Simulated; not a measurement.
# RaSe in the antiNiAs structure

Method: PBEsol, scalar-relativistic; no spin polarisation; PAW, 600 eV, Γ-centred 6×6×4 mesh, 0.05 eV Gaussian smearing; PAW files: the program's generated set soft_2.

```xyz
4
Lattice="4.6224 0.0000 0.0000 -2.3112 4.0031 0.0000 0.0000 0.0000 8.1543" Properties=species:S:1:pos:R:3 pbc="T T T"
Ra    0.0000    2.6687    2.0386
Ra    2.3112    1.3344    6.1157
Se    0.0000    0.0000    0.0000
Se    0.0000    0.0000    4.0771
```

This is a trial structure: the heavier alkaline earths' oxides and chalcogenides take the rock-salt structure.

Cell and atoms are those of this level's equilibrium.

The cell has space group P6_3/mmc (read at 0.01 Å). In it the stress is 0.02, 0.02, -0.03, 0.00, 0.00, 0.00 GPa and the largest force component 0.000 eV/Å. Each change below starts from this cell, without further relaxation. Stress is in GPa, positive in compression, in the order xx, yy, zz, yz, xz, xy; energies are counted from the cell above.

Task: What happens when atom 4 (Se) is moved by 0.05 Å along z?

Result: The energy changes by 5.1 meV per cell, and the force on it along the shift is -0.204 eV/Å (−F/u = 4.09 eV/Å²). Stress: 0.03, 0.03, -0.03, 0.00, 0.00, 0.00.
```
atom  Fx (eV/Å)     Fy      Fz
 Ra1      0.000  0.000   0.049
 Ra2      0.000  0.000   0.057
 Se3      0.000  0.000   0.099
 Se4      0.000  0.000  -0.204
```
In a harmonic crystal the energy would rise by −½F·u = ½ × 4.09 × 0.05² eV = 5.1 meV, which matches.

Task: What stress follows from an engineering strain of -2 % in yz, atoms carried along?

Result: 0.03, 0.04, -0.01, 0.46, 0.00, 0.00 GPa; the energy changes by 4.3 meV per cell.
The change of the stress over the strain gives a clamped-atom stiffness of about 23 GPa for this component.
In a harmonic crystal the energy would rise by V(½Cε² − σ₀ε), with σ₀ the stress of the unstrained cell, = 4.3 meV, which matches.

No spin–orbit coupling, a notable omission for heavy elements.

Run times: 3 timed runs behind this (PBEsol single point; inputs of 4 atoms) took 9.9 to 25 s of wall time each, on 4 threads of Arm Neoverse V2. Launch command: `dft run input.yaml --threads 4 --pin off --max-ram 4096MiB --backend cpu --events-out ev --progress --plain --runs-dir out`. The hosts were shared with other jobs. The program was a development build.
